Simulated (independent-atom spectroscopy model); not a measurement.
## X-ray reflectivity of LiF / Fe / Si

Calculated: specular X-ray reflectivity by Parratt recursion with Névot-Croce roughness and Henke factors; no beam divergence or background; θ is the grazing angle of incidence, not 2θ. Photon energy 6930.3 eV; layers from the top.

```
layer  density (g/cm³)  thickness (nm)  roughness of its top (nm)
  LiF             2.63              18                       0.91
   Fe              7.8            5.46                       0.76
   Si             2.33       substrate                       0.26
```

(θ (°), log₁₀ R): (0.100, 0.00), (0.150, 0.00), (0.200, -0.01), (0.250, -0.01), (0.300, -0.13), (0.350, -0.58), (0.400, -0.47), (0.450, -0.65), (0.500, -1.06), (0.550, -1.25), (0.600, -1.22), (0.650, -1.40), (0.700, -1.83), (0.750, -2.24), (0.800, -2.23), (0.850, -2.36), (0.900, -2.87), (0.950, -4.26), (1.000, -3.63), (1.050, -3.60), (1.100, -4.29), (1.150, -3.64), (1.200, -3.25), (1.250, -3.23), (1.300, -3.42), (1.350, -3.49), (1.400, -3.38), (1.450, -3.36), (1.500, -3.52), (1.550, -3.75), (1.600, -3.84), (1.650, -3.86), (1.700, -4.00), (1.750, -4.29), (1.800, -4.49), (1.850, -4.48), (1.900, -4.53), (1.950, -4.67), (2.000, -4.70), (2.050, -4.60)

The reflectivity stays below one half from 0.35° on. Away from its ends the grid shows 6 minima deeper than 0.02 in log₁₀ R, and log₁₀ R is -4.6 at 2.05°.
